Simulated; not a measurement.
**CsCl-type AcAs**

The computed numbers are results of r²SCAN, scalar-relativistic (no spin polarisation) in a plane-wave PAW code at 600 eV, Γ-centred 10×10×10 mesh, 0.05 eV Gaussian smearing; PAW files: the program's generated set soft_2.

```
Ac As
1.0
     3.87274    0.00000    0.00000
     0.00000    3.87274    0.00000
     0.00000    0.00000    3.87274
Ac As
1 1
Direct
  0.00000 0.00000 0.00000
  0.50000 0.50000 0.50000
```

The start was a prototype's sites filled with these elements, not a measured cell.

The cell above was scaled in volume, its shape and atoms being fixed by the lattice's symmetry. Energies are counted from the cell above.

Cell and atoms are those of this level's equilibrium.

```
V (Å³/atom)  ΔE (meV/atom)  P (GPa)
      27.88           10.1      2.8
      28.46            2.5      1.4
      29.04            0.0      0.0
      29.62            2.2     -1.2
      30.20            8.7     -2.3
      31.07           25.6     -3.8
```

**Question.** What do the points give for the equilibrium volume, the bulk modulus and its pressure derivative (third-order Birch–Murnaghan)?

**Answer.** V0 = 29.05 Å³/atom, B0 = 65 GPa, B0′ = 3.8.

B0·V0 = 64.5 GPa × 29.05 Å³ = 11.69 eV/atom sets the scale: near the minimum ΔE ≈ ½ B0 V0 x², with x = V/V0 − 1, and a pressure of 0.6 GPa squeezes the volume by about 1 %. At the ends of the curve: x = −4.0 % predicts 9.4 meV/atom and the run gives 10.1; x = +7.0 % predicts 28.5 meV/atom and the run gives 25.6. Compression costs more and expansion less than the parabola says, since the crystal stiffens as it shrinks; B0′ measures that.

Scalar-relativistic only: spin–orbit splittings of the heavy atoms' levels are missing. The run is a metal.

Cost: 6 of the runs behind this (r2SCAN single point; inputs of 2 atoms) needed 12 to 43 s of wall time each (median 14 s), on 2 threads (processor not recorded). The program was a development build.
